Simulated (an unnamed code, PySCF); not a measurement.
Name substances whose values fall in all of these windows: mean static polarisability 55 to 77 bohr³ (PBE0/def2-TZVPD, PySCF); vertical ionisation energy (to the doublet) 14 to 17 eV (CCSD(T)/CBS(def2-TZVPPD,def2-QZVPPD), the unnamed code); orbital gap 3 to 3.9 eV (r2SCAN/def2-TZVPD, PySCF).

One answer among several that fit: 

```
substance               mean static polarisability  vertical ionisation energy (to the doublet)  orbital gap                                                                                                                 conditions
----------------------  --------------------------  -------------------------------------------  -----------  -------------------------------------------------------------------------------------------------------------------------
ISn+ (SMILES [Sn+][I])                  63.8 bohr³                                     15.61 eV      3.37 eV  gas phase, geometry B3LYP-D3(BJ)/def2-TZVP; geometry B3LYP-D3(BJ)/def2-TZVP (unnamed code). Frozen core, no spin-orbit coupling
```

Stability and synthesis are not judged here.
